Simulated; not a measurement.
Starting cell, CaClF (space group P4/nmm):

```xyz
12
Lattice="7.5610 0.0000 0.0000 0.0000 3.7805 0.0000 0.0000 0.0000 6.6354" Properties=species:S:1:pos:R:3 pbc="T T T"
Ca     0.0000     1.8902     5.3325
Ca     3.7805     1.8902     5.3325
Ca     1.8902     0.0000     1.3028
Ca     5.6707     0.0000     1.3028
Cl     1.8902     0.0000     4.2645
Cl     5.6707     0.0000     4.2645
Cl     0.0000     1.8902     2.3709
Cl     3.7805     1.8902     2.3709
F      1.8902     1.8902     0.0000
F      5.6707     1.8902     0.0000
F      0.0000     0.0000     0.0000
F      3.7805     0.0000     0.0000
```

The atoms are displaced by Q × the pattern below (from a DFPT mode at X = (0.5, 0.0, 0.0), largest move 1; Q in Å), at fixed cell. It is one choice among 2 degenerate patterns. (q is in reciprocal vectors of the primitive cell; the cell shown is doubled to hold the pattern.)

| atom | x | y | z |
|---|---|---|---|
| Ca1 | 0.000 | 0.185 | 0.000 |
| Ca2 | 0.000 | -0.185 | 0.000 |
| Ca3 | 0.000 | -1.000 | 0.000 |
| Ca4 | 0.000 | 1.000 | 0.000 |
| Cl5 | 0.000 | -0.802 | 0.000 |
| Cl6 | 0.000 | 0.802 | 0.000 |
| Cl7 | 0.000 | 0.148 | 0.000 |
| Cl8 | 0.000 | -0.148 | 0.000 |
| F9 | 0.000 | -0.642 | 0.000 |
| F10 | 0.000 | 0.642 | 0.000 |
| F11 | 0.000 | 0.118 | 0.000 |
| F12 | 0.000 | -0.118 | 0.000 |

All values below come from LDA (plane waves to 420 eV, PAW, scalar-relativistic). k mesh 5×9×5 (Γ-centred), Fermi-Dirac smearing 0.05 eV. Energies are smeared free energies. CaClF was relaxed with its symmetry unable to fall. ΔE is measured from the undisplaced structure.

| Q (Å) | ΔE (meV/cell) |
|---|---|
| -0.1000 | 53.8 |
| -0.0833 | 37.3 |
| -0.0667 | 23.9 |
| -0.0500 | 13.4 |
| -0.0333 | withheld |
| -0.0167 | 1.5 |
| 0.0000 | 0.0 |
| 0.0167 | 1.5 |
| 0.0333 | withheld |
| 0.0500 | 13.4 |
| 0.0667 | 23.9 |
| 0.0833 | 37.3 |
| 0.1000 | 53.8 |

Problem. Fit an even polynomial form (powers 2, 4) to the given rows and predict ΔE at Q = 0.0333.

Solution. Least squares on the 11 given rows: ΔE = (5362)·Q² + (1801)·Q⁴, in meV/cell with Q in Å; root-mean-square residual 0.01 meV/cell. At 0.0333 the fit gives 5.9 meV/cell; the calculation gives 6.0 meV/cell, so the interpolation is off by -0.1 (-1.7 %). The quadratic term alone would give 5.9 meV/cell.

(A displaced cell: forces are minus the slopes of the energy, force constants its curvatures, and phonons follow from these.)
